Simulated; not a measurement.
Ti in space group P6/mmm (No. 191; Ti on 1a, Ti on 2d) at seven volumes, the unnamed program at the LDA level (PAW), shape and atoms relaxed at each. One row is withheld.

| V (Å³/atom) | P (GPa) |
|---|---|
| 14.418 | 14.18 |
| 14.894 | ? |
| 15.369 | 4.10 |
| 15.844 | 0.00 |
| 16.320 | -3.59 |
| 16.795 | -6.72 |
| 17.270 | -9.46 |

Problem. Fit the shown pressures and predict the withheld one.

Solution. Third-order Birch–Murnaghan: P = (3/2)B₀(x^(7/2) − x^(5/2))[1 + (3/4)(B′ − 4)(x − 1)] with x = (V₀/V)^(2/3). Least squares on the six rows gives V₀ = 15.844 Å³/atom, B₀ = 127.7 GPa, B′ = 3.49. At V = 14.894, x = 1.0421 and P = 8.79 GPa. The run itself gave 8.80 GPa.

This is a known high-pressure phase of the composition, computed here at zero temperature and at the pressures in the table. The LDA relaxation kept the symmetry of its start; its stability against distortions is not shown here. No spin polarisation was allowed.

Potentials: the earlier of the program's two PAW sets. The files were generated under PBE; for other functionals the program regenerates the frozen cores, and for LDA and PBEsol the local potential too.
